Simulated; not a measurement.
MgO (rock salt, Fm-3m) under volume change, DFT-LDA with PAW potentials, scaled uniformly.

```json
[
 {"V (Å³/atom)": "8.193", "E − E(relaxed) (meV/atom)": "?", "P (GPa)": "?", "gap on the k-mesh (eV)": "?"},
 {"V (Å³/atom)": "8.463", "E − E(relaxed) (meV/atom)": "?", "P (GPa)": "?", "gap on the k-mesh (eV)": "?"},
 {"V (Å³/atom)": "8.733", "E − E(relaxed) (meV/atom)": "4.5", "P (GPa)": "5.57", "gap on the k-mesh (eV)": "5.35"},
 {"V (Å³/atom)": "9.003", "E − E(relaxed) (meV/atom)": "0.0", "P (GPa)": "-0.01", "gap on the k-mesh (eV)": "5.03"},
 {"V (Å³/atom)": "9.273", "E − E(relaxed) (meV/atom)": "4.1", "P (GPa)": "-4.79", "gap on the k-mesh (eV)": "4.73"},
 {"V (Å³/atom)": "9.543", "E − E(relaxed) (meV/atom)": "15.8", "P (GPa)": "-8.89", "gap on the k-mesh (eV)": "4.46"},
 {"V (Å³/atom)": "9.813", "E − E(relaxed) (meV/atom)": "33.8", "P (GPa)": "-12.41", "gap on the k-mesh (eV)": "4.20"}
]
```

Question: Some entries are withheld; supply them.

Answer: 
- 8.193, E − E(relaxed) (meV/atom): 45.9
- 8.193, P (GPa): 19.71
- 8.193, gap on the k-mesh (eV): 6.05
- 8.463, E − E(relaxed) (meV/atom): 19.3
- 8.463, P (GPa): 12.09
- 8.463, gap on the k-mesh (eV): 5.68

Question: What does a third-order Birch–Murnaghan fit give for V₀, B₀ and B′?

Answer: V₀ = 9.00 Å³/atom, B₀ = 172 GPa, B′ = 4.1.

Question: How does the gap respond to pressure near equilibrium?

Answer: dE_g/d ln V ≈ -10.2 eV, so dE_g/dP = −(dE_g/d ln V)/B₀ ≈ 59 meV/GPa (for the gap sampled on this mesh).

The cell was relaxed with LDA under the symmetry of its start; phonons on a q-mesh show no instability.

Potentials: the earlier of the program's two PAW sets. The files were generated under PBE; for other functionals the program regenerates the frozen cores, and for LDA and PBEsol the local potential too.
